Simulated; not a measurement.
HfC (zinc blende, space group No. 216), PBEsol (plane waves, PAW): ε∞ = 22.4, cell volume 31.18 Å³. Infrared-active transverse modes:

```json
[
 {"ω_TO (cm⁻¹)": "558.7", "oscillator strength S_xx (e²/amu)": "1.531"}
]
```

**Question.** Compute the static dielectric constant.

**Answer.** Each mode adds (4.921e7/V) S/ω²: 7.74. So ε0 = 30.1.

**Question.** What LO frequency does the Lyddane–Sachs–Teller relation give?

**Answer.** ω_LO = ω_TO √(ε0/ε∞) = 648 cm⁻¹.

Space group F-43m (zinc blende). The start of the workflow was typed in or built on a structure type; neither database checked (COD, Materials Project) lists it. It is not the phase usual at ambient conditions (space group No. 225). The cell was relaxed with PBEsol under the symmetry of its start; whether a distortion lowers the energy is not shown. The run is not spin-polarised. Spin–orbit coupling is left out wherever it is not named.

Potentials: the earlier of the program's two PAW sets. The files were generated under PBE; for other functionals the program regenerates the frozen cores, and for LDA and PBEsol the local potential too.
